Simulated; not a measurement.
MgF2 (rutile, P4_2/mnm) under volume change, HSE06 (plane waves, PAW), shape and atoms relaxed at each volume.

```tsv
V (Å³/atom)	E − E(relaxed) (meV/atom)	P (GPa)	gap on the k-mesh (eV)
9.988	33.1	11.68	10.09
10.317	13.9	7.14	9.84
10.646	3.3	3.29	9.61
10.976	0.0	0.02	9.39
11.305	2.9	-2.73	9.18
11.634	10.9	-5.05	8.99
11.963	23.3	-6.97	8.81
```

### Question
What does a third-order Birch–Murnaghan fit give for V₀, B₀ and B′?

### Answer
V₀ = 10.98 Å³/atom, B₀ = 99.2 GPa, B′ = 4.7.

### Question
How does the gap respond to pressure near equilibrium?

### Answer
dE_g/d ln V ≈ -7.0 eV, so dE_g/dP = −(dE_g/d ln V)/B₀ ≈ 71 meV/GPa (for the gap sampled on this mesh).

Symmetry was held in the HSE06 relaxation.

Potentials: the earlier of the program's two PAW sets. The files were generated under PBE; for other functionals the program regenerates the frozen cores, and for LDA and PBEsol the local potential too.
